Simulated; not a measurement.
Formation energy from PBE minus that from r²SCAN (eV/atom), each on its own relaxed cell (plane waves, PAW; no spin–orbit coupling, no Hubbard U), over 37 phases of the class «transition-metal oxides»: what sign and size do you expect?

Mean 0.29 eV/atom, median 0.28 eV/atom, mean absolute 0.29 eV/atom; eight in ten lie between 0.20 and 0.38 eV/atom, and 100 % are above zero.

Some cases that may be named, with their rank among the 37 from the lowest: LiNbO3, R3c (Li on 6a, Nb on 6a, O on 18b) 0.21 eV/atom (rank 5); CoLi5Nb5O18Ti, P3 (Pearson symbol hP30) 0.24 eV/atom (rank 11); CrO2, rutile 0.27 eV/atom (rank 17); TiO2, rutile 0.29 eV/atom (rank 20); Cr2O3, corundum 0.45 eV/atom (rank 35); NiO, nearly rock salt 0.53 eV/atom (rank 36).

The phases are those computed here (of each formula those with measured values and the lowest at some level), not a balanced benchmark, and neither functional is the truth. Pairs that end in unlike spin orders or unlike minima (c/a over 6 % apart, 30 % for weakly bound crystals), magnets with 4f shells, solids of gases and phases set aside for tests are left out.

15 of the phases carry moments, in the orders computed and without U. 3 are weakly bound layers, chains or molecules.

Spin orders computed, not proven ground states: CoLi5Nb5O18Ti, P3 (Pearson symbol hP30) with PBE ferromagnetic; CoLi5Nb5O18Ti, P3 (Pearson symbol hP30) with r²SCAN ferromagnetic; CrO2, rutile with PBE ferromagnetic; CrO2, rutile with r²SCAN ferromagnetic; Cr2O3, corundum with PBE antiferromagnetic; Cr2O3, corundum with r²SCAN antiferromagnetic; NiO, nearly rock salt with PBE antiferromagnetic; NiO, nearly rock salt with r²SCAN antiferromagnetic. Typed or built starts, not in the databases checked: CoLi5Nb5O18Ti, P3 (Pearson symbol hP30). Unstable at this level: TiO2, rutile with PBE. All cells were relaxed under the symmetry of their starts (and spin orders); stability against distortions was not tested throughout. Cells of antiferromagnets are given as chemical subcells. Named crystals with no word on spin ran without spin polarisation. No Hubbard U is applied. Spin–orbit coupling is left out wherever it is not named.

Potentials: the later of the program's two PAW sets.

The program is a plane-wave DFT code.

Formation energies count from the lowest solids of the elements computed at the same level, not from gases.
